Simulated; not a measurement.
# Is this NaB₄ stable against decomposition?

The calculation used an electronic-structure code, DFT PBE, scalar-relativistic, plane waves, PAW. Settings: cutoff 420 eV, Γ-centred meshes spaced at most about 0.3 Å⁻¹, and about 0.25 Å⁻¹ or finer for metals (2π included), Gaussian smearing. No spin polarisation.

Formation energies are uncorrected and refer to the elements' standard structures at the same level.

Temperature and zero-point effects are left out.

The competitors are the elements and 3 reference phases of this chemical system (from databases or known types: Na2B29, Na3B20, NaB15), relaxed at the same level; other known phases may be missing.

The candidate was reached from: a relaxed cell, shaken at random and relaxed again.

```
CELL_PARAMETERS angstrom
3.22093 0.00000 0.00000
-0.03842 3.71006 0.00000
-0.07606 -0.00147 11.07950
ATOMIC_POSITIONS crystal
Na 0.50654 0.50012 0.74997
Na 0.53643 0.49989 0.25003
B 0.58922 0.00024 0.93246
B 0.39693 0.99981 0.43197
B 0.15024 0.99977 0.56901
B 0.84222 0.00006 0.06904
B 0.08947 0.99992 0.93072
B 0.89640 0.00019 0.43074
B 0.64970 0.00026 0.56780
B 0.34285 0.99973 0.06827
```

Question: Is it stable, and against what?

Answer: Not stable. Its formation energy is 0.226 eV/atom. The lowest competing mixture at this composition is this:

```
 phase    space group             source  share of atoms  ΔE_f (eV/atom)
    Na              -            element          0.0800         -0.0014
Na3B20  Cmmm (No. 65)  Materials Project          0.9200          -0.060
```

The lowest database cell of Na (-0.0014) lies slightly below the reference, hence the non-zero entry.

The mixture lies at -0.055 eV/atom, and the candidate lies 0.28 eV/atom above it. The candidate matches no cell in the subsets of the Crystallography Open Database and the Materials Project at hand. The margin is far too high for a likely synthesis. It holds B–B chains (shortest 1.61 Å).
